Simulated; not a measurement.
# ¹¹⁹Sn Mössbauer parameters in SnO

Cell: a refined structure from the COD, ions relaxed with PBE at fixed cell.

```
Sn O
1.0
     3.79860    0.00000    0.00000
     0.00000    3.79860    0.00000
     0.00000    0.00000    4.84080
Sn O
2 2
Cartesian
  1.8993 0.0000 1.1717
  0.0000 1.8993 3.6691
  0.0000 0.0000 0.0000
  1.8993 1.8993 0.0000
```

Atom numbers follow the list; atoms alike are taken as one site, whose name carries the number of the first.

Computed with an electronic-structure code: DFT, PBE, plane waves and PAW, scalar-relativistic, 420 eV cutoff, Γ-centred 5×5×4 k-points, Fermi–Dirac smearing 0.02 eV.

Isomer shifts (against SnO₂) follow from the electron density at the nucleus, δ = α(ρ − ρ₀), with α = 0.099 mm s⁻¹ a₀³ and ρ₀ = 183191.44 a₀⁻³ from a line fitted to 8 measured compounds at this level of theory (rms miss 0.12 mm/s). ΔE_Q = ½eQV_zz(1 + η²/3)^½ with Q = -0.132 b for the 23.9 keV state.

Task: Where do the absorption lines lie?

Result: Sn (2 atoms a cell): δ = 2.69, |ΔE_Q| = 1.48 mm/s, a doublet at 1.95 and 3.43 mm/s.

Without spin–orbit coupling (the program notes it for Sn) the gradients can shift by some per cent, and by up to a factor of two, as the program warns. With a gap of 0.3 eV on this mesh, the gradients can still move by some per cent as the k-mesh gets denser.

Cost: the run behind this (4 atoms in its input) took 7.5 s of wall time on one thread of Arm Neoverse V1. Launch command: `dft run input.yaml --threads 1 --pin off --max-ram 3072MiB --backend cpu --events-out ev --progress --plain --runs-dir out`. The host was shared, so the time is rough. The program was a development build.
